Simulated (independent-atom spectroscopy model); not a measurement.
**X-ray reflectivity of V / SiC**

Model calculation of the specular X-ray reflectivity by Parratt recursion with Névot-Croce roughness and Henke factors; no beam divergence or background; θ is the grazing angle of incidence, not 2θ. Photon energy 8047.8 eV; layers from the top.

```tsv
layer	density (g/cm³)	thickness (nm)	roughness of its top (nm)
V	5.36	8.11	0.94
SiC	3.21	substrate	0.92
```

(θ (°), log₁₀ R): (0.100, -0.03), (0.150, -0.05), (0.200, -0.07), (0.250, -0.12), (0.300, -0.46), (0.350, -0.74), (0.400, -1.03), (0.450, -1.37), (0.500, -1.76), (0.550, -2.20), (0.600, -2.67), (0.650, -2.98), (0.700, -3.02), (0.750, -2.99), (0.800, -3.02), (0.850, -3.11), (0.900, -3.27), (0.950, -3.49), (1.000, -3.77), (1.050, -4.11), (1.100, -4.49), (1.150, -4.76), (1.200, -4.81), (1.250, -4.77), (1.300, -4.76), (1.350, -4.83), (1.400, -4.96), (1.450, -5.14), (1.500, -5.40), (1.550, -5.72), (1.600, -6.10), (1.650, -6.48), (1.700, -6.68), (1.750, -6.67), (1.800, -6.64), (1.850, -6.68), (1.900, -6.79), (1.950, -6.96), (2.000, -7.19), (2.050, -7.49), (2.100, -7.86), (2.150, -8.30), (2.200, -8.71), (2.250, -8.86), (2.300, -8.83), (2.350, -8.83), (2.400, -8.91)

The reflectivity stays below one half from 0.3° on. Away from its ends the grid shows 4 minima deeper than 0.02 in log₁₀ R, and log₁₀ R is -8.9 at 2.4°.
